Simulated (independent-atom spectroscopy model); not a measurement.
Simulated: angle-resolved photoelectron peak ratio of a uniform film on a substrate, with effective attenuation lengths from TPP-2M inelastic mean free paths (nominal band gaps) corrected for elastic scattering by the single-scattering albedo, Dirac-Hartree-Slater cross sections, magic-angle geometry in the dipole approximation. Angles are from the surface normal. Film InSb (5.12 g/cm³) on InP (4.81 g/cm³), photon energy 1486.7 eV, peaks Sb 3d5/2 (film) and P 2s (substrate).

Attenuation lengths: 2.02 nm for the film peak in the film, 2.61 nm for the substrate peak in the film and 2.38 nm in the substrate.

Task: The model is R = R∞·[1 − exp(−d/(L_f cos θ))]/exp(−d/(L_s cos θ)), with L_f and L_s the lengths of the film and substrate peaks in the film, and R∞ = 7.542 the ratio of the two bulk signals. How thick is the film?

```
emission angle (°)  film/substrate ratio
                 0                  12.4
                10                  12.6
                20                  13.5
                30                  15.2
                40                  18.4
                45                  21.0
                50                  24.6
                55                  30.2
```

Result: d = 2.3 nm. At normal emission 1 − exp(−d/L_f) = 0.679 and exp(−d/L_s) = 0.414, which gives R ≈ 12.4.
